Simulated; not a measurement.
Data:

FeS2:
Space group Pa-3 (No. 205); a = 5.3237 Å, b = 5.3237 Å, c = 5.3237 Å, α = 90.00°, β = 90.00°, γ = 90.00°

| atom | site | symmetry | x | y | z |
|---|---|---|---|---|---|
| Fe | 4a | .-3. | 0.0000 | 0.0000 | 0.0000 |
| S | 8c | .3. | 0.3817 | 0.3817 | 0.3817 |

This is the PBEsol-relaxed structure.

Q: All from PBEsol in a plane-wave PAW code, unless another level is named. Estimate the Bader charges.

A: Fe +0.65, S -0.32 e.

Q: Predict the electronic dielectric constant ε∞ (DFPT).

A: 20.5.

Q: And the Born charges (a third of the trace)?

A: Fe -5.22, S +2.61 e.

The PBEsol relaxation kept the symmetry of its start. The workflow began spin-polarised and lost its moments.

Potentials: the later of the program's two PAW sets.
